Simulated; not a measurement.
MoN₂:
```cif
data_MoN2
_chemical_formula_sum 'Mo1 N2'
_space_group_name_H-M_alt 'P 1'
_space_group_IT_number 1
_cell_length_a 4.80400
_cell_length_b 4.80400
_cell_length_c 4.80400
_cell_angle_alpha 36.031
_cell_angle_beta 36.031
_cell_angle_gamma 36.031
loop_
_space_group_symop_operation_xyz
  'x, y, z'
loop_
_atom_site_label
_atom_site_type_symbol
_atom_site_fract_x
_atom_site_fract_y
_atom_site_fract_z
_atom_site_occupancy
Mo1 Mo 0.99977 0.99977 0.99977 1
N1 N 0.41364 0.41364 0.41364 1
N2 N 0.25261 0.25261 0.25261 1
```
Starting moments (μB, in the order of the atoms Mo N N): 0.0 0.5 0.4.

Relaxed with PBEsol.

Q: Which orbitals make up the states near the Fermi level in PBEsol (plane waves, PAW)?

A: Within 0.5 eV of the Fermi level: N 2p 62 %, Mo 4d 33 %. Projections are on Löwdin-orthogonalised atomic valence shells; empty p or d shells of many metals are not among them.

Q: Tabulate the density of states.

A: States/eV per cell of 3 atoms, in 0.25 eV bins, energy from the Fermi level.

| E (eV) | total | N 2p | Mo 4d | N 2s |
|---|---|---|---|---|
| -7.85 | 0.00 | 0.00 | 0.00 | 0.00 |
| -7.60 | 0.00 | 0.00 | 0.00 | 0.00 |
| -7.35 | 0.00 | 0.00 | 0.00 | 0.00 |
| -7.10 | 0.07 | 0.04 | 0.02 | 0.00 |
| -6.85 | 0.32 | 0.18 | 0.11 | 0.01 |
| -6.60 | 0.50 | 0.27 | 0.17 | 0.02 |
| -6.35 | 1.17 | 0.62 | 0.43 | 0.04 |
| -6.10 | 1.79 | 0.94 | 0.67 | 0.07 |
| -5.85 | 2.22 | 1.16 | 0.83 | 0.10 |
| -5.60 | 1.84 | 0.95 | 0.70 | 0.07 |
| -5.35 | 1.50 | 0.78 | 0.59 | 0.05 |
| -5.10 | 2.06 | 1.06 | 0.86 | 0.06 |
| -4.85 | 2.15 | 1.14 | 0.87 | 0.07 |
| -4.60 | 2.34 | 1.34 | 0.85 | 0.09 |
| -4.35 | 2.34 | 1.37 | 0.81 | 0.10 |
| -4.10 | 2.76 | 1.69 | 0.85 | 0.14 |
| -3.85 | 2.21 | 1.34 | 0.70 | 0.11 |
| -3.60 | 2.34 | 1.47 | 0.69 | 0.11 |
| -3.35 | 2.63 | 1.71 | 0.74 | 0.12 |
| -3.10 | 3.05 | 2.05 | 0.83 | 0.10 |
| -2.85 | 2.93 | 2.07 | 0.69 | 0.08 |
| -2.60 | 2.27 | 1.71 | 0.43 | 0.05 |
| -2.35 | 1.58 | 1.26 | 0.23 | 0.03 |
| -2.10 | 1.09 | 0.89 | 0.14 | 0.02 |
| -1.85 | 0.62 | 0.52 | 0.07 | 0.01 |
| -1.60 | 0.19 | 0.16 | 0.01 | 0.01 |
| -1.35 | 0.06 | 0.05 | 0.00 | 0.00 |
| -1.10 | 0.14 | 0.07 | 0.06 | 0.00 |
| -0.85 | 1.40 | 0.66 | 0.71 | 0.02 |
| -0.60 | 2.27 | 1.13 | 1.05 | 0.04 |
| -0.35 | 2.38 | 1.43 | 0.85 | 0.05 |
| -0.10 | 2.02 | 1.09 | 0.84 | 0.05 |
| 0.15 | 1.71 | 1.06 | 0.56 | 0.05 |
| 0.40 | 1.99 | 1.45 | 0.44 | 0.06 |
| 0.65 | 1.31 | 0.96 | 0.29 | 0.04 |
| 0.90 | 1.06 | 0.66 | 0.34 | 0.03 |
| 1.15 | 0.82 | 0.39 | 0.40 | 0.02 |
| 1.40 | 0.71 | 0.27 | 0.41 | 0.01 |
| 1.65 | 0.68 | 0.22 | 0.43 | 0.01 |
| 1.90 | 0.67 | 0.19 | 0.46 | 0.00 |
| 2.15 | 0.66 | 0.16 | 0.48 | 0.00 |
| 2.40 | 0.68 | 0.15 | 0.50 | 0.00 |
| 2.65 | 0.73 | 0.16 | 0.53 | 0.01 |
| 2.90 | 0.68 | 0.16 | 0.50 | 0.00 |
| 3.15 | 0.93 | 0.22 | 0.68 | 0.01 |
| 3.40 | 1.12 | 0.31 | 0.76 | 0.01 |
| 3.65 | 2.33 | 0.74 | 1.43 | 0.10 |
| 3.90 | 2.91 | 0.95 | 1.71 | 0.16 |
| 4.15 | 2.65 | 0.91 | 1.51 | 0.14 |
| 4.40 | 2.54 | 0.93 | 1.38 | 0.13 |
| 4.65 | 2.91 | 1.13 | 1.51 | 0.16 |

Space group R3m. The start of the workflow was typed in or built on a structure type; neither database checked (COD, Materials Project) lists it. Whether it is the stable phase at ambient conditions was not checked. The cell was relaxed with PBEsol under the symmetry of its start; its stability against distortions is not shown here. Magnetic state: ferromagnetic, the only order run, not a proven ground state. The cell computed holds one magnetic atom, so no antiferromagnetic order was within reach. Its formation energy is positive at this level, so the cell may be metastable or incomplete. No Hubbard U is applied. A crystal of weakly bound layers computed without a dispersion correction: the cell and the soft elastic constants depend strongly on that. Scalar-relativistic: spin–orbit coupling is off unless named, which matters more the heavier the elements.

Potentials: the earlier of the program's two PAW sets. The files were generated under PBE; for other functionals the program regenerates the frozen cores, and for LDA and PBEsol the local potential too.
